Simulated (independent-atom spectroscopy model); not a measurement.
**X-ray reflectivity of In / Be / Si**

Simulated: specular X-ray reflectivity by Parratt recursion with Névot-Croce roughness and Henke factors; no beam divergence or background; θ is the grazing angle of incidence, not 2θ. Photon energy 8047.8 eV; layers from the top.

```tsv
layer	density (g/cm³)	thickness (nm)	roughness of its top (nm)
In	6.68	5.16	0.47
Be	1.81	29.9	0.96
Si	2.33	substrate	0.14
```

(θ (°), log₁₀ R): (0.080, -0.02), (0.110, -0.03), (0.140, -0.05), (0.170, -0.06), (0.200, -0.15), (0.230, -0.19), (0.260, -0.49), (0.290, -0.46), (0.320, -0.52), (0.350, -0.71), (0.380, -0.83), (0.410, -0.85), (0.440, -0.96), (0.470, -1.15), (0.500, -1.27), (0.530, -1.32), (0.560, -1.44), (0.590, -1.66), (0.620, -1.83), (0.650, -1.88), (0.680, -2.01), (0.710, -2.28), (0.740, -2.53), (0.770, -2.57), (0.800, -2.69), (0.830, -3.04), (0.860, -3.37), (0.890, -3.23), (0.920, -3.27), (0.950, -3.61), (0.980, -3.59), (1.010, -3.32), (1.040, -3.32), (1.070, -3.52), (1.100, -3.50), (1.130, -3.32), (1.160, -3.32), (1.190, -3.50), (1.220, -3.60), (1.250, -3.47)

The reflectivity stays below one half from 0.26° on. Away from its ends the grid shows 5 minima deeper than 0.02 in log₁₀ R, and log₁₀ R is -3.5 at 1.25°.
